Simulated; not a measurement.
YPd3 (Cu3Au type, space group No. 221), a = b = c = 4.128 Å, α = β = γ = 90.00°.

Relaxed with PBE.

Which orbitals make up the states near the Fermi level in plane-wave PAW PBE?

Within 0.5 eV of the Fermi level: Pd 4d 65 %, Y 4d 17 %, Y 5s 10 %, outside the projected shells 8 %. Projections are on Löwdin-orthogonalised atomic valence shells; empty p or d shells of many metals are not among them.

Tabulate the density of states.

States/eV per cell of 4 atoms, in 0.25 eV bins, energy from the Fermi level.

| E (eV) | total | Pd 4d | Y 4d | Y 5s |
|---|---|---|---|---|
| -6.20 | 0.00 | 0.00 | 0.00 | 0.00 |
| -5.95 | 0.08 | 0.00 | 0.00 | 0.07 |
| -5.70 | 0.19 | 0.00 | 0.00 | 0.16 |
| -5.45 | 0.27 | 0.01 | 0.00 | 0.23 |
| -5.20 | 0.35 | 0.01 | 0.01 | 0.29 |
| -4.95 | 0.44 | 0.03 | 0.01 | 0.34 |
| -4.70 | 0.56 | 0.06 | 0.03 | 0.39 |
| -4.45 | 1.00 | 0.33 | 0.11 | 0.44 |
| -4.20 | 3.43 | 2.09 | 0.56 | 0.51 |
| -3.95 | 6.62 | 4.98 | 0.88 | 0.38 |
| -3.70 | 10.64 | 8.63 | 1.17 | 0.49 |
| -3.45 | 10.43 | 9.14 | 0.80 | 0.26 |
| -3.20 | 7.29 | 6.59 | 0.45 | 0.09 |
| -2.95 | 7.69 | 7.12 | 0.42 | 0.02 |
| -2.70 | 7.54 | 6.96 | 0.38 | 0.04 |
| -2.45 | 7.50 | 6.85 | 0.30 | 0.15 |
| -2.20 | 8.19 | 7.42 | 0.35 | 0.12 |
| -1.95 | 13.95 | 12.82 | 0.75 | 0.10 |
| -1.70 | 9.79 | 8.65 | 0.67 | 0.06 |
| -1.45 | 11.10 | 9.97 | 0.68 | 0.05 |
| -1.20 | 6.63 | 6.04 | 0.36 | 0.04 |
| -0.95 | 4.87 | 4.49 | 0.19 | 0.05 |
| -0.70 | 3.37 | 2.91 | 0.18 | 0.12 |
| -0.45 | 5.65 | 4.48 | 0.55 | 0.40 |
| -0.20 | 3.89 | 2.86 | 0.49 | 0.31 |
| 0.05 | 1.41 | 0.50 | 0.44 | 0.25 |
| 0.30 | 0.96 | 0.16 | 0.38 | 0.21 |
| 0.55 | 0.71 | 0.08 | 0.29 | 0.15 |
| 0.80 | 0.43 | 0.05 | 0.16 | 0.08 |
| 1.05 | 0.31 | 0.03 | 0.11 | 0.04 |
| 1.30 | 0.24 | 0.02 | 0.08 | 0.02 |
| 1.55 | 0.15 | 0.01 | 0.05 | 0.01 |
| 1.80 | 0.34 | 0.03 | 0.06 | 0.00 |
| 2.05 | 5.68 | 1.00 | 1.60 | 0.05 |
| 2.30 | 5.13 | 0.80 | 2.66 | 0.10 |
| 2.55 | 4.56 | 0.84 | 3.03 | 0.05 |
| 2.80 | 5.68 | 1.03 | 4.00 | 0.02 |
| 3.05 | 3.95 | 0.58 | 2.94 | 0.01 |
| 3.30 | 1.82 | 0.24 | 1.36 | 0.00 |
| 3.55 | 1.24 | 0.16 | 0.93 | 0.00 |
| 3.80 | 0.95 | 0.12 | 0.71 | 0.00 |
| 4.05 | 0.83 | 0.09 | 0.59 | 0.01 |
| 4.30 | 1.42 | 0.12 | 0.94 | 0.09 |
| 4.55 | 2.13 | 0.12 | 1.36 | 0.11 |
| 4.80 | 2.29 | 0.13 | 1.45 | 0.14 |

Space group Pm-3m (Cu3Au type). The workflow started from an entry of the Crystallography Open Database (COD). Its standing as an ambient phase is unchecked. The cell was relaxed with PBE under the symmetry of its start; its stability against distortions is not shown here. The run is not spin-polarised. Scalar-relativistic: spin–orbit coupling is off unless named, which matters more the heavier the elements.

Potentials: the later of the program's two PAW sets.
